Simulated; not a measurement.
**Does relaxation matter for the field gradients of PbS with Sb replacing S?**

Start: a supercell of PbS (rock salt type, Fm-3m) built from a COD entry (the entry's cell lengths or inner coordinates differ somewhat from later room-temperature determinations), with all atoms left at the host's positions.

Space group Fm-3m (No. 225); a = 17.7945 Å.

| site | Wyckoff | site symmetry | x | y | z |
| --- | --- | --- | --- | --- | --- |
| Pb1 | 32f | .3m | 0.3333 | 0.8333 | 0.8333 |
| Pb2 | 24e | 4m.m | 0.5000 | 0.0000 | 0.8333 |
| Pb6 | 48h | m.m2 | 0.8333 | 0.1667 | 0.0000 |
| Pb27 | 4a | m-3m | 0.0000 | 0.5000 | 0.5000 |
| Sb | 4b | m-3m | 0.5000 | 0.0000 | 0.0000 |
| S29 | 48i | m.m2 | 0.6667 | 0.1667 | 0.0000 |
| S32 | 32f | .3m | 0.8333 | 0.1667 | 0.1667 |
| S42 | 24e | 4m.m | 0.0000 | 0.5000 | 0.3333 |

One atom of each set is listed; the run and its k-mesh use a cell of 54 atoms with edges of 12.58, 12.58, 12.58 Å.

All values are calculated (DFT, PBE, plane waves and PAW, scalar-relativistic, 420 eV cutoff, Γ-centred 2×2×2 k-points, Fermi–Dirac smearing 0.01 eV, cell charge -1), not measured.

The largest force at the start is 0.42 eV/Å. Relaxing the ions at fixed cell moves them by 0.061 Å at most (atom 5, Pb) and 0.032 Å rms.

| site | moved (Å) | first shell before | first shell after | V_zz before (10²¹ V/m²) | η before |
| --- | --- | --- | --- | --- | --- |
| Pb1 | 0.013 | 6 S at 2.97 Å | 6 S at 2.96–2.97 Å | -0.10 | 0.00 |
| Pb2 | 0.061 | 5 S at 2.97 Å, 1 Sb at 2.97 Å | 5 S at 2.96–2.99 Å, 1 Sb at 3.03 Å | -31.2 | 0.00 |
| Pb6 | 0.015 | 6 S at 2.97 Å | 6 S at 2.96–2.97 Å | 2.18 | 0.28 |
| Sb | 0.000 | 6 Pb at 2.97 Å | 6 Pb at 3.03 Å | 0.00 | – |
| S29 | 0.028 | 6 Pb at 2.97 Å | 6 Pb at 2.96–2.99 Å | 0.37 | 0.04 |
| S32 | 0.011 | 6 Pb at 2.97 Å | 6 Pb at 2.97 Å | -0.026 | 0.00 |
| S42 | 0.056 | 6 Pb at 2.97 Å | 6 Pb at 2.91–2.96 Å | -0.88 | 0.00 |

Question: What are V_zz and η after the relaxation?

Answer: 

```tsv
site	V_zz after	η after	change of V_zz
Pb1	0.22	0.00	+0.32
Pb2	-31.2	0.00	-0.04
Pb6	2.26	0.94	+0.08
Sb	0.00	–	0.00
S29	-0.67	0.01	–
S32	-0.009	0.00	+0.02
S42	-0.82	0.00	+0.06
```

The largest change of V_zz along a kept axis is on Pb1, from -0.10 to 0.22. The whole tensor moves most on Pb6, by 0.79 along its most changed direction. In per cent, |V_zz| changes by 0 to +4 on Pb, -6 on S (all sites that start above 0.5). Where |V_zz| stays above 0.1 and the axes keep their order, η moves most on Pb6, from 0.28 to 0.94. V_zz changes sign on Pb1 (same axis). On S29 the largest principal value lies along another axis in the second run, so the two V_zz can't be compared directly. Other sites without a gradient aren't listed.

The defect repeats with the cell of 54 atoms, so it feels its images: sites between two images don't show the values beside a lone defect, and zeros or small values of η there can come from the images' arrangement. A uniform background compensates the cell's charge. Spin–orbit coupling is left out, which by the program's warning shifts gradients at and beside heavy atoms such as Pb by some per cent, and by up to a factor of two. With a gap of 0.2 eV on this mesh, small gradients can still move by 0.1 × 10²¹ V/m² or more as the k-mesh gets denser.
Before: The neighbours have not yet relaxed around the defect (largest force 0.42 eV/Å), so a real crystal will differ.
After: The relaxation keeps the site symmetry m-3m of the start, so the impurity can't leave its site; a start off the site could end lower.

Timing: of two timed runs behind this (inputs of 54 atoms), the shorter needed 34 s of wall time and the longer 98 s, on 4 threads of Intel Xeon Platinum 8488C (Sapphire Rapids). Launch command: `dft run input.yaml --threads 4 --pin off --max-ram 8192MiB --backend cpu --events-out ev --progress --plain --runs-dir out`. The machines were shared, so the times are rough. The program was a development build.
